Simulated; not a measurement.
Input:

Input:
```yaml
crystal:
  lattice:
    - [6.8227173585, 3.9390977035, 4.9577260334]
    - [-6.8227173585, 3.9390977035, 4.9577260334]
    - [0.0, -7.878195407, 4.9577260334]
  atoms:
    - { symbol: Si, position: [0.3329388139, 0.1044747171, 0.8756894912] }
    - { symbol: Si, position: [0.6670611861, 0.8955252829, 0.1243105088] }
    - { symbol: Si, position: [0.8756894912, 0.3329388139, 0.1044747171] }
    - { symbol: Si, position: [0.1243105088, 0.6670611861, 0.8955252829] }
    - { symbol: Si, position: [0.1044747171, 0.8756894912, 0.3329388139] }
    - { symbol: Si, position: [0.8955252829, 0.1243105088, 0.6670611861] }
    - { symbol: Si, position: [0.1243105088, 0.8955252829, 0.6670611861] }
    - { symbol: Si, position: [0.8756894912, 0.1044747171, 0.3329388139] }
    - { symbol: Si, position: [0.8955252829, 0.6670611861, 0.1243105088] }
    - { symbol: Si, position: [0.1044747171, 0.3329388139, 0.8756894912] }
    - { symbol: Si, position: [0.6670611861, 0.1243105088, 0.8955252829] }
    - { symbol: Si, position: [0.3329388139, 0.8756894912, 0.1044747171] }
    - { symbol: O, position: [0.2629964021, 0.0, 0.7370035979] }
    - { symbol: O, position: [0.7370035979, 0.0, 0.2629964021] }
    - { symbol: O, position: [0.7370035979, 0.2629964021, 0.0] }
    - { symbol: O, position: [0.2629964021, 0.7370035979, 0.0] }
    - { symbol: O, position: [0.0, 0.7370035979, 0.2629964021] }
    - { symbol: O, position: [0.0, 0.2629964021, 0.7370035979] }
    - { symbol: O, position: [0.6802539366, 0.9771614722, 0.9771614722] }
    - { symbol: O, position: [0.3197460634, 0.0228385278, 0.0228385278] }
    - { symbol: O, position: [0.9771614722, 0.6802539366, 0.9771614722] }
    - { symbol: O, position: [0.0228385278, 0.3197460634, 0.0228385278] }
    - { symbol: O, position: [0.9771614722, 0.9771614722, 0.6802539366] }
    - { symbol: O, position: [0.0228385278, 0.0228385278, 0.3197460634] }
    - { symbol: O, position: [0.2510391704, 0.8908583008, 0.2510391704] }
    - { symbol: O, position: [0.7489608296, 0.1091416992, 0.7489608296] }
    - { symbol: O, position: [0.2510391704, 0.2510391704, 0.8908583008] }
    - { symbol: O, position: [0.7489608296, 0.7489608296, 0.1091416992] }
    - { symbol: O, position: [0.8908583008, 0.2510391704, 0.2510391704] }
    - { symbol: O, position: [0.1091416992, 0.7489608296, 0.7489608296] }
    - { symbol: O, position: [0.5, 0.851697008, 0.148302992] }
    - { symbol: O, position: [0.5, 0.148302992, 0.851697008] }
    - { symbol: O, position: [0.148302992, 0.5, 0.851697008] }
    - { symbol: O, position: [0.851697008, 0.5, 0.148302992] }
    - { symbol: O, position: [0.851697008, 0.148302992, 0.5] }
    - { symbol: O, position: [0.148302992, 0.851697008, 0.5] }
kpoints:
  mp_grid: { grid: [3, 3, 3] }
basis: { xc_grid: 2 }
hamiltonian:
  xc: pbesol
  pseudopotentials: { paw: { folder: ./paw }, kind: paw }
scf:
  occupations: { method: gaussian, width: 0.01 }
relax:
  f_tol: 0.002
  max_steps: 60
  cell: { stress_tol: 0.008 }
output: { eigenvalues: true }
```

Output (shortened):

```
Pseudopotential: Si, paw, valence charge 4
Pseudopotential: O, paw, valence charge 6
Functional definition: PBEsol
Crystal: 36 atoms, lattice volume = 799.444 Å³
Basis set: ecut = 420 eV, 15653 PW (Γ), exchange–correlation on 128×128×128 points (8 copies of the dense FFT grid, shifted against one another)
Bands: 132, of which v1, the nominal top of the filled ones, is band 96 counted from 1 (95 counted from 0)
Symmetry: 12 space group operations
Space group: R-3m (ITA 166), of the structure as read, at distance tolerance 9.3e-5 Å
k-points: 6 of 27
SCF 1 converged in 10 iterations: F = -20959.259495 eV  dr2 = 5.76e-9
relax step   1: F+E_penalty+E_count = -20959.25949468 eV  Δ(F+E_penalty+E_count) = +0.000e0 eV  max|allowed force component| = 3.190e-3 eV/Å  Δτ_max = 0.0000 Å  P = +0.027 GPa  Ω = 799.444 Å³  (10 SCF iters, dr2 threshold 1.00e-7 eV, accepted)
Crystal: 36 atoms, lattice volume = 799.567 Å³
SCF 2 converged in 4 iterations: F = -20959.259341 eV  dr2 = 1.88e-9
relax step   2: F+E_penalty+E_count = -20959.25934086 eV  Δ(F+E_penalty+E_count) = +1.538e-4 eV  max|allowed force component| = 3.242e-3 eV/Å  Δτ_max = 0.0002 Å  P = +0.013 GPa  Ω = 799.567 Å³  energy of the carried Pulay correction = -1.763e-4 eV  (4 SCF …
Crystal: 36 atoms, lattice volume = 799.748 Å³
SCF 3 converged in 6 iterations: F = -20959.259100 eV  dr2 = 1.17e-10
relax step   3: F+E_penalty+E_count = -20959.25909989 eV  Δ(F+E_penalty+E_count) = +2.410e-4 eV  max|allowed force component| = 2.246e-3 eV/Å  Δτ_max = 0.0004 Å  P = -0.004 GPa  Ω = 799.748 Å³  energy of the carried Pulay correction = -4.355e-4 eV  (6 SCF …
Crystal: 36 atoms, lattice volume = 799.696 Å³
SCF 4 converged in 7 iterations: F = -20959.259214 eV  dr2 = 3.66e-11
relax step   4: F+E_penalty+E_count = -20959.25921368 eV  Δ(F+E_penalty+E_count) = -1.138e-4 eV  max|allowed force component| = 1.561e-3 eV/Å  Δτ_max = 0.0023 Å  P = -0.003 GPa  Ω = 799.696 Å³  energy of the carried Pulay correction = -3.606e-4 eV  (7 SCF …
Crystal: 36 atoms, lattice volume = 799.516 Å³
SCF 5 converged in 8 iterations: F = -20959.259502 eV  dr2 = 7.91e-12
relax step   5: F+E_penalty+E_count = -20959.25950200 eV  Δ(F+E_penalty+E_count) = -2.883e-4 eV  max|allowed force component| = 4.941e-3 eV/Å  Δτ_max = 0.0059 Å  P = +0.000 GPa  Ω = 799.516 Å³  energy of the carried Pulay correction = -1.030e-4 eV  (8 SCF iters, accepted)
Crystal: 36 atoms, lattice volume = 799.545 Å³
SCF 6 converged in 5 iterations: F = -20959.259467 eV  dr2 = 3.99e-10
relax step   6: F+E_penalty+E_count = -20959.25946702 eV  Δ(F+E_penalty+E_count) = +3.498e-5 eV  max|allowed force component| = 1.520e-4 eV/Å  Δτ_max = 0.0005 Å  P = +0.000 GPa  Ω = 799.545 Å³  energy of the carried Pulay correction = -1.442e-4 eV  (5 SCF …
Crystal: 36 atoms, lattice volume = 799.545 Å³
SCF 7 converged in 6 iterations: F = -20959.259634 eV  dr2 = 1.02e-12
relax step   7: F+E_penalty+E_count = -20959.25963400 eV  Δ(F+E_penalty+E_count) = -1.670e-4 eV  max|allowed force component| = 1.472e-4 eV/Å  Δτ_max = 0.0000 Å  P = +0.000 GPa  Ω = 799.545 Å³  stress off target by 4.23e-4 GPa  SCF on the basis re-selected at …
SCF converged after 6 iterations
Free energy (F): -20959.259634 eV
Harris-Foulkes:  -20959.259634 eV  (|F-HF|=1.46e-11)
Internal energy: -20959.259634 eV  (E = F + TS)
E sigma→0 (E₀):  -20959.259634 eV
Fermi energy:    0.847664 eV
--- Per-component energies (eV) ---
  E_band       = -1699.950973
  E_kinetic    = 4646.947946
  E_local      = -24456.192097  (includes V_loc(G=0)·N_el)
  E_nonlocal   = 1530.736039
  E_hartree    = 10218.757021
  E_xc         = -2378.273554
  E_vxc        = -2764.280595  (∫ρ·V_xc dr)
  E_paw        = -9768.908194  (= ΣΔE_a)
  E_vpaw       = -1094.696336  (= ΣTr[D̂ρ^β])
  E_aug_tail   = 0.020021  (compensation charges beyond the density's cutoff)
  E_ewald      = -753.572454
  E_core_change = 1.225638  (= ΣΔE_core)
  E_smearing   =  0.000000  (= −TS)
  E_closure    =  0.000000  (closes the sum)
  Σ components = -20959.259634   (vs F -20959.259634, Δ=0.00e0)
--- Forces (eV/Å), atoms counted from 1 ---
  atom   1  Si     0.00014450     0.00004417     0.00002347
  atom   2  Si    -0.00014450    -0.00004417    -0.00002347
  atom   3  Si    -0.00011050     0.00010305     0.00002347
  atom   4  Si     0.00011050    -0.00010305    -0.00002347
  atom   5  Si    -0.00003399    -0.00014723     0.00002347
  atom   6  Si     0.00003399     0.00014723    -0.00002347
  atom   7  Si    -0.00003399     0.00014723    -0.00002347
  atom   8  Si     0.00003399    -0.00014723     0.00002347
  atom   9  Si     0.00014450    -0.00004417    -0.00002347
  atom  10  Si    -0.00014450     0.00004417     0.00002347
  atom  11  Si    -0.00011050    -0.00010305    -0.00002347
  atom  12  Si     0.00011050     0.00010305     0.00002347
  atom  13  O     -0.00005139    -0.00008901     0.00000000
  atom  14  O      0.00005139     0.00008901     0.00000000
  atom  15  O      0.00010278     0.00000000     0.00000000
  atom  16  O     -0.00010278     0.00000000     0.00000000
  atom  17  O     -0.00005139     0.00008901     0.00000000
  atom  18  O      0.00005139    -0.00008901     0.00000000
  atom  19  O      0.00009504     0.00005487    -0.00000433
  atom  20  O     -0.00009504    -0.00005487     0.00000433
  atom  21  O     -0.00009504     0.00005487    -0.00000433
  atom  22  O      0.00009504    -0.00005487     0.00000433
  atom  23  O      0.00000000    -0.00010974    -0.00000433
  atom  24  O      0.00000000     0.00010974     0.00000433
  atom  25  O     -0.00003124     0.00001804    -0.00002746
  atom  26  O      0.00003124    -0.00001804     0.00002746
  atom  27  O      0.00000000    -0.00003607    -0.00002746
  atom  28  O      0.00000000     0.00003607     0.00002746
  atom  29  O      0.00003124     0.00001804    -0.00002746
  atom  30  O     -0.00003124    -0.00001804     0.00002746
  atom  31  O     -0.00003741     0.00006480     0.00000000
  atom  32  O      0.00003741    -0.00006480     0.00000000
  atom  33  O     -0.00003741    -0.00006480     0.00000000
  atom  34  O      0.00003741     0.00006480     0.00000000
  atom  35  O      0.00007482     0.00000000     0.00000000
  atom  36  O     -0.00007482     0.00000000     0.00000000
  max |Σ_I F_I| component: 7.72e-19 eV/Å
--- Stress (GPa, compression-positive) ---
        0.000423       0.000000       0.000000
        0.000000       0.000423       0.000000
        0.000000       0.000000       0.000418
  P = ⅓ Tr σ = 0.0004 GPa (0.004 kbar)
--- Band table (eV; the first three rows and the last of 6) ---
  k-point 0: bands = ["-21.2668", "-20.7788", "-20.7788", "-20.6258", "-20.6258", "-20.3331", "-20.3267", "-20.1105", "-20.1105", "-19.9075", "-19.9075", "-19.2460", "-19.2197", "-19.2127", "-19.2031", "-19.2031", "-19.1963", "-19.1963", "-19.1944", …
  k-point 1: bands = ["-21.2129", "-20.9633", "-20.7247", "-20.6255", "-20.4973", "-20.4378", "-20.2585", "-20.1973", "-20.1111", "-19.9803", "-19.6601", "-19.2954", "-19.2387", "-19.2250", "-19.2151", "-19.2130", "-19.2016", "-19.1970", "-19.1948", …
  k-point 2: bands = ["-21.1468", "-21.0037", "-20.8473", "-20.5944", "-20.4459", "-20.3598", "-20.3504", "-20.2786", "-20.0894", "-19.8241", "-19.6150", "-19.4057", "-19.2381", "-19.2227", "-19.2183", "-19.2152", "-19.2044", "-19.2004", "-19.1977", …
  k-point 5: bands = ["-21.1097", "-20.9693", "-20.8424", "-20.7351", "-20.5407", "-20.5017", "-20.2036", "-20.1311", "-19.9490", "-19.8139", "-19.6948", "-19.4756", "-19.2417", "-19.2264", "-19.2111", "-19.2104", "-19.2091", "-19.2070", "-19.2006", …
--- Relaxed structure (6 steps of the walk, 6 accepted, 1 SCFs on fresh bases) ---
  F+E_penalty+E_count = -20959.25963400 eV   max|allowed force component| = 1.472e-4 eV/Å   (the final SCF, on the basis selected at the relaxed cell)
  cell:  # Å, volume = 799.5446 Å³
    - [6.824060451500993, 3.9398731386403774, 4.95639964568861]
    - [-6.824060451500993, 3.9398731386403774, 4.95639964568861]
    - [0.0, -7.879746277280755, 4.95639964568861]
  atoms:
    - { symbol: Si, position: [0.33307184489649366, 0.1045851049218331, 0.8757690049853017] }
    - { symbol: Si, position: [0.6669281551035063, 0.8954148950781669, 0.12423099501469798] }
    - { symbol: Si, position: [0.8757690049853019, 0.33307184489649366, 0.1045851049218331] }
    - { symbol: Si, position: [0.12423099501469803, 0.6669281551035063, 0.8954148950781669] }
    - { symbol: Si, position: [0.10458510492183304, 0.8757690049853019, 0.33307184489649366] }
    - { symbol: Si, position: [0.8954148950781669, 0.12423099501469803, 0.6669281551035062] }
    - { symbol: Si, position: [0.12423099501469803, 0.8954148950781669, 0.6669281551035062] }
    - { symbol: Si, position: [0.8757690049853019, 0.10458510492183304, 0.33307184489649366] }
    - { symbol: Si, position: [0.8954148950781669, 0.6669281551035063, 0.12423099501469798] }
    - { symbol: Si, position: [0.1045851049218331, 0.33307184489649366, 0.8757690049853017] }
    - { symbol: Si, position: [0.6669281551035063, 0.12423099501469803, 0.8954148950781669] }
    - { symbol: Si, position: [0.33307184489649366, 0.8757690049853019, 0.1045851049218331] }
    - { symbol: O, position: [0.26272560218769603, 0.0, 0.737274397812304] }
    - { symbol: O, position: [0.737274397812304, 5.551115123125783e-17, 0.26272560218769603] }
    - { symbol: O, position: [0.737274397812304, 0.262725602187696, -5.551115123125783e-17] }
    - { symbol: O, position: [0.262725602187696, 0.737274397812304, -5.551115123125783e-17] }
    - { symbol: O, position: [5.551115123125783e-17, 0.737274397812304, 0.26272560218769603] }
    - { symbol: O, position: [0.0, 0.26272560218769603, 0.737274397812304] }
    - { symbol: O, position: [0.6793961268472812, 0.9770203107829132, 0.9770203107829133] }
    - { symbol: O, position: [0.32060387315271877, 0.02297968921708668, 0.02297968921708672] }
    - { symbol: O, position: [0.9770203107829132, 0.6793961268472812, 0.9770203107829133] }
    - { symbol: O, position: [0.02297968921708668, 0.32060387315271877, 0.02297968921708672] }
    - { symbol: O, position: [0.9770203107829132, 0.9770203107829132, 0.6793961268472812] }
    - { symbol: O, position: [0.02297968921708675, 0.02297968921708675, 0.32060387315271877] }
    - { symbol: O, position: [0.2510022525058803, 0.8912438415980606, 0.2510022525058804] }
    - { symbol: O, position: [0.7489977474941195, 0.1087561584019392, 0.7489977474941196] }
    - { symbol: O, position: [0.2510022525058804, 0.2510022525058804, 0.8912438415980606] }
    - { symbol: O, position: [0.7489977474941196, 0.7489977474941196, 0.1087561584019392] }
    - { symbol: O, position: [0.8912438415980606, 0.2510022525058803, 0.2510022525058804] }
    - { symbol: O, position: [0.1087561584019392, 0.7489977474941195, 0.7489977474941196] }
    - { symbol: O, position: [0.4999999999999999, 0.851327471272354, 0.14867252872764591] }
    - { symbol: O, position: [0.5, 0.14867252872764586, 0.851327471272354] }
    - { symbol: O, position: [0.14867252872764586, 0.5, 0.851327471272354] }
    - { symbol: O, position: [0.851327471272354, 0.4999999999999999, 0.14867252872764591] }
    - { symbol: O, position: [0.8513274712723541, 0.1486725287276458, 0.49999999999999994] }
    - { symbol: O, position: [0.1486725287276458, 0.8513274712723541, 0.49999999999999994] }
```

Cost: around 8 core-minutes (rough) on shared cores.

The workflow started from a Materials Project entry (that database holds measured and hypothetical structures alike); the Crystallography Open Database copy checked does not list it. It is not the phase usual at ambient conditions (α-quartz, space group No. 152 or 154). Symmetry was held in the PBEsol relaxation; its stability against distortions is not shown here.

Potentials: the earlier of the program's two PAW sets. The files were generated under PBE; for other functionals the program regenerates the frozen cores, and for LDA and PBEsol the local potential too.

The program is a plane-wave DFT code.
